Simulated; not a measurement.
Relaxed-ion elastic tensor of Li3In2 in space group R-3m (No. 166; Li on 6c, Li on 3a, In on 6c) in GPa (Voigt order), the unnamed program at the PBE level (PAW); density 4.32 g/cm³, 19.27 Å³ per atom.

|  | 1 | 2 | 3 | 4 | 5 | 6 |
|---|---|---|---|---|---|---|
| 1 | 75.3 | 14.8 | 5.0 | -14.5 | 0.0 | 0.0 |
| 2 | 14.8 | 75.3 | 5.0 | 14.5 | 0.0 | 0.0 |
| 3 | 5.0 | 5.0 | 77.4 | 0.0 | 0.0 | 0.0 |
| 4 | -14.5 | 14.5 | 0.0 | 19.8 | 0.0 | 0.0 |
| 5 | 0.0 | 0.0 | 0.0 | 0.0 | 19.8 | -14.5 |
| 6 | 0.0 | 0.0 | 0.0 | 0.0 | -14.5 | 30.3 |

Q: Is the crystal mechanically stable?

A: Yes: the smallest eigenvalue of C is 9.6 GPa.

Q: Work out the Voigt, Reuss and Hill averages.

A: K_V = 30.9, K_R = 30.8, K_H = 30.8; G_V = 27.5, G_R = 17.6, G_H = 22.5 GPa.

Q: Give Young's modulus, Poisson's ratio, Pugh's ratio and the universal anisotropy index.

A: E = 9KG/(3K + G) = 54.4 GPa; ν = 0.21; K/G = 1.37 (brittle by the Pugh limit of 1.75); A_U = 5G_V/G_R + K_V/K_R − 6 = 2.82.

Q: Estimate the sound speeds and the Debye temperature.

A: v_l = √((K + 4G/3)/ρ) = 3760 m/s, v_t = √(G/ρ) = 2290 m/s, mean 2520 m/s; Θ = (h/k)(3n/4πV)^(1/3) v_m = 280 K.

Q: Solve the Christoffel equation for the three sound speeds along x, y, z.

A: Eigenvalues of C_ijkl n_j n_l equal ρv². In km/s, slowest first: x 1.49, 3.06, 4.18; y 1.94, 2.65, 4.27; z 2.14, 2.14, 4.24.

Q: How much does each axis shrink under pressure?

A: Linear compressibilities β_i = Σ_j S_ij (j = 1 to 3): x 10, y 10, z 12 per TPa.

The first step of the workflow began from a Materials Project structure, measured or hypothetical; the Crystallography Open Database files this formula in space group No. 166, but the cells were not matched. Whether it is the stable phase at ambient conditions was not checked. Symmetry was held in the PBE relaxation; of distortions, only those at the zone centre were tested. As this level gives no gap, shear constants depend on the k-mesh and smearing (Fermi–Dirac, 0.1 eV here).

Potentials: the later of the program's two PAW sets.
